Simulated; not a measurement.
P (diamond, Fd-3m) at seven volumes, PBEsol (plane waves, PAW), scaled uniformly. One row is withheld.

```tsv
V (Å³/atom)	P (GPa)
17.725	?
18.309	3.28
18.893	1.52
19.478	0.00
20.062	-1.42
20.646	-2.52
21.231	-3.51
```

**Question.** Fit the shown pressures and predict the withheld one.

**Answer.** Third-order Birch–Murnaghan: P = (3/2)B₀(x^(7/2) − x^(5/2))[1 + (3/4)(B′ − 4)(x − 1)] with x = (V₀/V)^(2/3). Least squares on the six rows gives V₀ = 19.463 Å³/atom, B₀ = 47.88 GPa, B′ = 3.84. At V = 17.725, x = 1.0643 and P = 5.36 GPa. The run itself gave 5.47 GPa.

The start of the workflow was typed in or built on a structure type; neither database checked (COD, Materials Project) lists it. It is not the phase usual at ambient conditions (space group No. 64). The cell was relaxed with PBEsol under the symmetry of its start. At this level the phase is mechanically unstable.

Potentials: the earlier of the program's two PAW sets. The files were generated under PBE; for other functionals the program regenerates the frozen cores, and for LDA and PBEsol the local potential too.
